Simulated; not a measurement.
A starting guess for CdSiN2:

```xyz
4
Lattice="1.5689 0.9058 5.1949 -1.5689 0.9058 5.1949 0.0000 -1.8116 5.1949" Properties=species:S:1:pos:R:3 pbc="T T T"
Cd     0.0000     0.0000     0.0000
Si     0.0000     0.0000     7.7923
N      0.0000     0.0000    11.8213
N      0.0000     0.0000     3.7633
```

### Question
What pressure and largest force component does PBEsol (plane waves, PAW) find here?

### Answer
-17.4 GPa and 3.48 eV/Å.

### Question
Cell and atoms are relaxed under the start's symmetry. What changes?

### Answer
The volume shrinks by 10.5 % and the energy changes by -381 meV/atom; space group R-3m. Structure at the end of this first relaxation, on a 9×9×9 k-mesh:
```xyz
4
Lattice="1.4470 0.8354 5.4645 -1.4470 0.8354 5.4645 0.0000 -1.6709 5.4645" Properties=species:S:1:pos:R:3 pbc="T T T"
Cd     0.0000     0.0000     0.0000
Si     0.0000     0.0000     8.1968
N      0.0000     0.0000    12.6840
N      0.0000     0.0000     3.7096
```

The start of the workflow was typed in or built on a structure type; neither database checked (COD, Materials Project) lists it. Its standing as an ambient phase is unchecked. The cell was relaxed with PBEsol under the symmetry of its start; its stability against distortions is not shown here.

Potentials: the later of the program's two PAW sets.
